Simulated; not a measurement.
Y6Ga4Pt13: gradients before and after relaxing the atoms

Start: a refined structure from the COD, atoms as given.

Space group Im-3m (No. 229); a = 9.4465 Å.

```csv
site,Wyckoff,site symmetry,x,y,z
Y,12e,4m.m,0.3004,0.0000,0.0000
Ga,8c,.-3m,0.2500,0.2500,0.2500
Pt11,2a,m-3m,0.0000,0.0000,0.0000
Pt12,24h,m.m2,0.0000,0.3243,0.3243
```

One atom of each set is listed; the run and its k-mesh use a cell of 23 atoms with edges of 8.18, 8.18, 8.18 Å.

Level of theory: DFT, PBE, plane waves and PAW, scalar-relativistic, 420 eV cutoff, Γ-centred 5×5×5 k-points, Fermi–Dirac smearing 0.05 eV.

The largest force at the start is 0.11 eV/Å. Relaxing the ions at fixed cell moves them by 0.009 Å at most (atom 1, Y) and 0.007 Å rms. End positions:

Y (0.2995, 0.0000, 0.0000)
Ga (0.2500, 0.2500, 0.2500)
Pt11 (0.0000, 0.0000, 0.0000)
Pt12 (0.0000, 0.3237, 0.3237)

| site | moved (Å) | first shell before | first shell after | V_zz before (10²¹ V/m²) | η before |
| --- | --- | --- | --- | --- | --- |
| Y | 0.009 | 9 Pt at 2.84–3.07 Å, 4 Ga at 3.37 Å; also 1 Y at 3.77 Å | 9 Pt at 2.83–3.07 Å, 4 Ga at 3.37 Å | 2.64 | 0.00 |
| Ga | 0.000 | 6 Pt at 2.56 Å | 6 Pt at 2.56 Å | 12.72 | 0.00 |
| Pt12 | 0.007 | 2 Ga at 2.56 Å, 6 Pt at 2.74–3.32 Å, 4 Y at 3.01–3.07 Å | 2 Ga at 2.56 Å, 4 Pt at 2.74 Å | 27.7 | 0.55 |

Task: How do the gradients change?

Result: 

```tsv
site	V_zz after	η after	change of V_zz
Y	2.70	0.00	+0.06
Ga	12.76	0.00	+0.04
Pt12	27.8	0.53	+0.09
```

The largest change of V_zz is on Pt12, from 27.7 to 27.8. In per cent, |V_zz| changes by +3 on Y, 0 on Ga, 0 on Pt (all sites that start above 2). Sites without a gradient aren't listed.

At this cell the PBE pressure is 6 GPa, so with PBE the cell would grow if it were relaxed. The run finds no gap above 0.1 eV (a metal, or nearly one), so the gradients can move by 10 % or more with the k-mesh. Spin–orbit coupling is left out, which by the program's warning shifts gradients at and beside heavy atoms such as Pt by some per cent, and by up to a factor of two.

Run times: of two timed runs behind this (inputs of 23 atoms), the shorter took 95 s of wall time and the longer 3.2 min, on 2 threads of Arm Neoverse N1. Launch command: `dft run input.yaml --threads 2 --pin off --max-ram 5120MiB --backend cpu --events-out ev --progress --plain --runs-dir out`. The hosts were shared with other jobs. The program was a development build.
